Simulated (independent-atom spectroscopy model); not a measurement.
# Ion backscattering of Li₄SiPt₃

Material: Li₄SiPt₃, density 9.152 g/cm³ (from a DFT-relaxed cell). Simulated ion backscattering from a thin film (Rutherford cross sections with L'Ecuyer screening, mean atomic weights, no energy loss or resonances); ideal resolution, and atoms about as light as the ion give no peak.

Conditions: 0.3 MeV ¹H ions, scattering angle 120°.

| energy (keV) | assignment | relative intensity | kinematic factor | cross section (b/sr) |
| --- | --- | --- | --- | --- |
| 193.4 | Li | 0.20 | 0.6447 | 0.225 |
| 269.4 | Si | 1.1 | 0.8979 | 4.98 |
| 295.4 | Pt | 100.0 | 0.9846 | 147 |

Q: How do the shares of the listed intensity compare with the atomic fractions?

A: Pt: 98.7 % of the intensity, 37.5 % of the atoms; Si: 1.1 % of the intensity, 12.5 % of the atoms; Li: 0.2 % of the intensity, 50.0 % of the atoms. The Rutherford cross section grows roughly as Z².
